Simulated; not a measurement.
ZrN (rock salt, space group No. 225) under volume change, r²SCAN in a plane-wave PAW code, scaled uniformly.

| V (Å³/atom) | E − E(relaxed) (meV/atom) | P (GPa) |
|---|---|---|
| 10.971 | 94.3 | 30.24 |
| 11.333 | 39.6 | 18.52 |
| 11.695 | 9.4 | 8.53 |
| 12.056 | 0.0 | -0.01 |
| 12.418 | 8.5 | -7.29 |
| 12.780 | 32.1 | -13.51 |
| 13.142 | 68.8 | -18.82 |

**Question.** What does a third-order Birch–Murnaghan fit give for V₀, B₀ and B′?

**Answer.** V₀ = 12.06 Å³/atom, B₀ = 262 GPa, B′ = 4.3.

Space group Fm-3m (rock salt). Symmetry was held in the r²SCAN relaxation; of distortions, only those at the zone centre were tested. The run is not spin-polarised.

Potentials: the later of the program's two PAW sets.
